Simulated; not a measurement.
ZnSe (rock salt, Fm-3m), LDA (plane waves, PAW), all energies at zero smearing, with the estimated change up to a 700 eV cutoff added, with one set of potentials and settings (totals compare only within such a set). Cell of 2 atoms (1 Zn, 1 Se): -8630.347 eV.

```
element                reference phase  E (eV/atom)
-------  -----------------------------  -----------
Zn       P6_3/mmc, 2 atoms in the cell   -3246.2689
Se         P3_121, 3 atoms in the cell   -5383.2666
```

Formation energy per atom, worked out: (-8630.347 − 1×(-3246.2689) − 1×(-5383.2666))/2 = -0.405 eV/atom (-39 kJ per mol of atoms), at 0 K, without zero-point energy or fitted corrections.

This is a known high-pressure phase of the composition, computed here at zero pressure and temperature. The cell was relaxed with LDA under the symmetry of its start; its stability against distortions is not shown here. The references are the lowest solids computed at this level, not always the standard phases.

Potentials: the earlier of the program's two PAW sets. The files were generated under PBE; for other functionals the program regenerates the frozen cores, and for LDA and PBEsol the local potential too.
